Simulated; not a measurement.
# RaCl₂ (MoSi2-type structure)

Level of theory: DFT, PBE, scalar-relativistic, no spin polarisation; plane waves to 600 eV with PAW datasets, 8×8×8 k-mesh, Gaussian smearing of 0.05 eV; PAW files: the program's generated set soft_2.

```xyz
3
Lattice="-2.1464 2.1464 4.9390 2.1464 -2.1464 4.9390 2.1464 2.1464 -4.9390" Properties=species:S:1:pos:R:3 pbc="T T T"
Ra    0.0000    0.0000    0.0000
Cl    0.0000    0.0000    3.3737
Cl    0.0000    0.0000    6.5043
```

This is a trial structure made by placing the elements on a prototype's sites, so it needn't be the stable form.

Cell and atoms are those of this level's equilibrium.

The cell has space group I4/mmm (read at 0.01 Å). In it the stress is 0.00, 0.00, 0.00, 0.00, 0.00, 0.00 GPa and the largest force component 0.001 eV/Å. Each change below starts from this cell, without further relaxation. Stress is in GPa, positive in compression, in the order xx, yy, zz, yz, xz, xy; energies are counted from the cell above.

One atom was moved along a Cartesian axis, and these forces appeared. Which atom, and about how far?
| atom | Fx (eV/Å) | Fy | Fz |
| --- | --- | --- | --- |
| Ra1 | 0.000 | 0.024 | 0.002 |
| Cl2 | 0.000 | -0.060 | -0.001 |
| Cl3 | 0.000 | 0.036 | -0.001 |

Atom 2 (Cl) is moved by 0.05 Å along y; the energy changes by 1.5 meV per cell.

What happens when atom 1 (Ra) is moved by 0.05 Å along x?

The energy changes by 1.2 meV per cell, and the force on it along the shift is -0.0480 eV/Å (−F/u = 0.96 eV/Å²). Stress: 0.02, 0.02, 0.01, 0.00, 0.00, 0.00.
| atom | Fx (eV/Å) | Fy | Fz |
| --- | --- | --- | --- |
| Ra1 | -0.048 | 0.000 | 0.000 |
| Cl2 | 0.024 | 0.000 | -0.003 |
| Cl3 | 0.024 | 0.000 | 0.003 |
In a harmonic crystal the energy would rise by −½F·u = ½ × 0.96 × 0.05² eV = 1.2 meV, which matches.

A single strain component, atoms carried along, gave the stress 0.04, 0.03, 0.02, -0.20, 0.00, 0.00. Which component, and about how large?

An engineering strain of 3 % in yz; the energy changes by 1.7 meV per cell.

What stress follows from an engineering strain of 3 % in xy, atoms carried along?

0.05, 0.05, 0.04, 0.00, 0.00, -0.48 GPa; the energy changes by 4.1 meV per cell.
The change of the stress over the strain gives a clamped-atom stiffness of about 16.0 GPa for this component.
In a harmonic crystal the energy would rise by V(½Cε² − σ₀ε), with σ₀ the stress of the unstrained cell, = 4.1 meV, which matches.

All atoms and the cell are disturbed at random:
```
CELL_PARAMETERS angstrom
-2.14880 2.12177 4.96046
2.12244 -2.17458 4.97196
2.15731 2.18309 -4.98342
ATOMIC_POSITIONS crystal
Ra 0.00417 0.00297 0.00892
Cl 0.32863 0.33015 0.98045
Cl 0.66721 0.66688 0.01063
```
Give the energy change, the stress and the forces.

14.6 meV per cell; stress 0.11, -0.13, -0.89, 0.23, 0.17, -0.01 GPa. The gap on the mesh goes from 3.32 eV to 3.42 eV.
```tsv
atom	Fx (eV/Å)	Fy	Fz
Ra1	-0.021	-0.027	0.024
Cl2	0.079	0.100	0.205
Cl3	-0.058	-0.073	-0.230
```

All atoms and the cell are disturbed at random:
```
CELL_PARAMETERS angstrom
-2.09925 2.19485 4.92516
2.18503 -2.07630 4.91092
2.12971 2.10676 -4.87364
ATOMIC_POSITIONS crystal
Ra 0.01094 0.02414 0.03149
Cl 0.34053 0.34208 0.01031
Cl 0.64853 0.63378 0.95820
```
Give the energy change, the stress and the forces.

43.8 meV per cell; stress 0.15, 0.34, -0.34, -0.33, -0.44, 0.04 GPa. The gap on the mesh goes from 3.32 eV to 3.46 eV.
```tsv
atom	Fx (eV/Å)	Fy	Fz
Ra1	-0.113	-0.034	-0.073
Cl2	-0.131	-0.098	0.305
Cl3	0.243	0.133	-0.232
```

Kohn–Sham gaps of semilocal functionals lie under measured ones, often by a third or more. For elements this heavy, spin–orbit coupling would shift levels and gaps; it isn't included here.

Cost: 7 timed runs behind this (PBE single point; inputs of 3 atoms) took 10 to 48 s of wall time each (median 33 s), on 2 threads of Arm Neoverse V1. Launch command: `dft run input.yaml --threads 2 --pin off --max-ram 3072MiB --backend cpu --events-out ev --progress --plain --runs-dir out`. The hosts were shared with other jobs. The program was a development build.
